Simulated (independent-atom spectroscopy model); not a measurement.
## X-ray reflectivity of Be / Si

Model calculation of the specular X-ray reflectivity by Parratt recursion with Névot-Croce roughness and Henke factors; no beam divergence or background; θ is the grazing angle of incidence, not 2θ. Photon energy 8047.8 eV; layers from the top.

| layer | density (g/cm³) | thickness (nm) | roughness of its top (nm) |
| --- | --- | --- | --- |
| Be | 1.72 | 26.8 | 0.37 |
| Si | 2.33 | substrate | 0.41 |

(θ (°), log₁₀ R): (0.090, 0.00), (0.130, 0.00), (0.170, 0.00), (0.210, -0.16), (0.250, -0.86), (0.290, -2.10), (0.330, -2.20), (0.370, -1.92), (0.410, -2.36), (0.450, -3.61), (0.490, -2.76), (0.530, -2.66), (0.570, -3.14), (0.610, -4.05), (0.650, -3.26), (0.690, -3.18), (0.730, -3.65), (0.770, -4.44), (0.810, -3.68), (0.850, -3.59), (0.890, -4.03), (0.930, -4.80), (0.970, -4.06), (1.010, -3.94), (1.050, -4.33), (1.090, -5.13), (1.130, -4.40), (1.170, -4.24), (1.210, -4.59), (1.250, -5.41), (1.290, -4.72), (1.330, -4.52), (1.370, -4.82), (1.410, -5.65), (1.450, -5.03), (1.490, -4.78), (1.530, -5.03), (1.570, -5.83), (1.610, -5.33), (1.650, -5.03), (1.690, -5.23), (1.730, -5.98), (1.770, -5.63), (1.810, -5.28), (1.850, -5.42), (1.890, -6.12), (1.930, -5.93), (1.970, -5.52), (2.010, -5.62), (2.050, -6.24), (2.090, -6.23), (2.130, -5.76), (2.170, -5.81), (2.210, -6.36), (2.250, -6.52), (2.290, -6.01), (2.330, -6.01), (2.370, -6.49), (2.410, -6.81), (2.450, -6.26)

The reflectivity stays below one half from 0.25° on. Away from its ends the grid shows 14 minima deeper than 0.02 in log₁₀ R, and log₁₀ R is -6.3 at 2.45°.
